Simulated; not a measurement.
GaAs:
```yaml
crystal:
  lattice:
    - [3.98828, 0.00000, 0.00000]
    - [-1.99414, 3.45396, 0.00000]
    - [0.00000, 0.00000, 6.57284]
  atoms:
    - { symbol: Ga, position: [0.33333, 0.66667, 0.00002] }
    - { symbol: Ga, position: [0.66667, 0.33333, 0.50002] }
    - { symbol: As, position: [0.33333, 0.66667, 0.37398] }
    - { symbol: As, position: [0.66667, 0.33333, 0.87398] }
```

This is the PBEsol-relaxed structure. Cartesian axes are those of the cell as given.

Task: All from PBEsol in a plane-wave PAW code, unless another level is named. Give the bulk modulus (Birch–Murnaghan fit).

Result: 68.7 GPa.

Task: Next, the piezoelectric stress constants (proper, relaxed ions, C/m²)?

Result: e15 = e24 = 0.09, e31 = e32 = 0.07, e33 = -0.31.

Task: What about the elastic constants (relaxed ions, GPa)?

Result: C11 = 132, C12 = 44.8, C13 = 29.0, C33 = 154, C44 = 34.5.

Space group P6_3mc (wurtzite). The first step of the workflow began from a Materials Project structure, measured or hypothetical; the Crystallography Open Database copy checked does not list it. It is not the phase usual at ambient conditions (space group No. 216). The cell was relaxed with PBEsol under the symmetry of its start; whether a distortion lowers the energy is not shown.

Potentials: the later of the program's two PAW sets.
